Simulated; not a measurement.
## Is this ZrOs structure a true minimum?

The cell was reached from a generator's guess, though it ends in a space group that the part of the Crystallography Open Database at hand lists for this formula.

Theory: DFT PBE, scalar-relativistic, plane waves, PAW. Cutoff 420 eV; k points 14×14×14 on the computed 2-atom cell (Γ-centred); Gaussian smearing, width 0.10 eV; no spin polarisation.

The cell below (2 atoms, space group Pm-3m (No. 221)) is relaxed within its symmetry.

```
CELL_PARAMETERS angstrom
3.28217 0.00000 0.00000
0.00000 3.28217 0.00000
0.00000 0.00000 3.28217
ATOMIC_POSITIONS crystal
Zr 0.50000 0.50000 0.50000
Os 0.00000 0.00000 0.00000
```

For the test a repeat of it with 8 atoms (edges 3.28, 6.56, 6.56 Å) was strained at random (σ = 1.5 % a component), the atoms were moved at random (σ = 0.15 Å), and all was relaxed again on a coarse 6×4×4 mesh (in the run’s order of axes) with 0.20 eV smearing, with no symmetry imposed.

Spin–orbit coupling, which can matter for Os, is left out.

Question: Is the structure stable against such a distortion?

Answer: It returns, within 1 meV/atom of the unmoved cell on that mesh and with the same symmetry when read at 0.1 Å (P4/mmm at 0.01 Å, so small strains and shifts remain). So it is stable against the distortions that fit this cell and that this random move excites. Modes that don't fit the cell aren't tested.

Wall-clock times, where recorded: PBE single point (8 atoms), 11 s; PBE cell relaxation (2 runs, 2 to 8 atoms), 16 s to 6.3 min each. They ran on one thread of Arm Neoverse V2. Launch command: `dft run input.yaml --threads 1 --pin off --max-ram 2560MiB --backend cpu --events-out ev --progress --plain --runs-dir out`. Each time covers all that its run computed. The hosts were shared, so the times are rough. The program was a development build.
